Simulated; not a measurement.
TiN (rock salt, Fm-3m) at seven volumes, DFT-LDA with PAW potentials, scaled uniformly. One row is withheld.

```tsv
V (Å³/atom)	P (GPa)
8.258	36.85
8.530	22.58
8.802	10.40
9.074	0.00
9.347	-8.88
9.619	-16.47
9.891	?
```

Problem. Fit the shown pressures and predict the withheld one.

Solution. Third-order Birch–Murnaghan: P = (3/2)B₀(x^(7/2) − x^(5/2))[1 + (3/4)(B′ − 4)(x − 1)] with x = (V₀/V)^(2/3). Least squares on the six rows gives V₀ = 9.074 Å³/atom, B₀ = 319.8 GPa, B′ = 4.25. At V = 9.891, x = 0.9441 and P = -22.96 GPa. The run itself gave -22.95 GPa.

The cell was relaxed with LDA under the symmetry of its start. No spin polarisation was allowed.

Potentials: the earlier of the program's two PAW sets. The files were generated under PBE; for other functionals the program regenerates the frozen cores, and for LDA and PBEsol the local potential too.
